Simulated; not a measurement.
**Question.** Al4C3 in space group R-3m (No. 166; Al on 6c, Al on 6c, C on 6c, C on 3a) is relaxed with plane-wave PAW HSE06. What lattice parameters of the conventional cell result?

**Answer.** a = 3.332 Å, c = 24.933 Å.

**Question.** Give the free coordinates with the occupied sites.

**Answer.** In one choice of origin and axes:

| atom | site | symmetry | x | y | z |
|---|---|---|---|---|---|
| Al | 6c | 3m | 0.0000 | 0.0000 | 0.1300 |
| Al | 6c | 3m | 0.0000 | 0.0000 | 0.2935 |
| C | 6c | 3m | 0.0000 | 0.0000 | 0.2168 |
| C | 3a | -3m | 0.0000 | 0.0000 | 0.0000 |

**Question.** Is it a metal or does it have a gap at this level?

**Answer.** A gap of 2.16 eV, indirect.

The workflow started from a Materials Project entry (that database holds measured and hypothetical structures alike); the Crystallography Open Database files this formula in space group No. 166, but the cells were not matched. Whether it is the stable phase at ambient conditions was not checked. The cell was relaxed with HSE06 under the symmetry of its start; its stability against distortions is not shown here. The hybrid was solved on a coarse mesh, the path and, where they were found, the r²SCAN edge points; its band edges are the extreme levels among these.

Potentials: the later of the program's two PAW sets.
